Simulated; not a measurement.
Ti2CClF:
```xyz
5
Lattice="3.1473 0.0000 0.0000 -1.5736 2.7256 0.0000 0.0000 0.0000 37.0000" Properties=species:S:1:pos:R:3 pbc="T T F"
F      0.0000     0.0000    15.9226
Ti     0.0000     1.8171    17.1507
C      1.5736     0.9085    18.2525
Ti     0.0000     0.0000    19.3749
Cl     0.0000     1.8171    21.0774
```
Free-standing layer in the xy plane with vacuum along z and no interaction between images.

Relaxed with PBE.

All from PBE (plane waves, PAW), unless another level is named. Give the dynamical stability at Γ.

no clearly imaginary mode.

And the highest zone-centre frequency?

633 cm⁻¹.

Space group P3m1 (Janus MXene-type). The layer was typed in or built on a layer type; whether it exists free-standing was not checked. The PBE relaxation kept the symmetry of its start. The run is not spin-polarised. Without spin polarisation and U, an open-shell compound can come out a false metal. As this level gives no gap, phonon frequencies hold no LO–TO term and depend on the k-mesh and smearing (Fermi–Dirac, 0.1 eV here).

Potentials: the later of the program's two PAW sets.
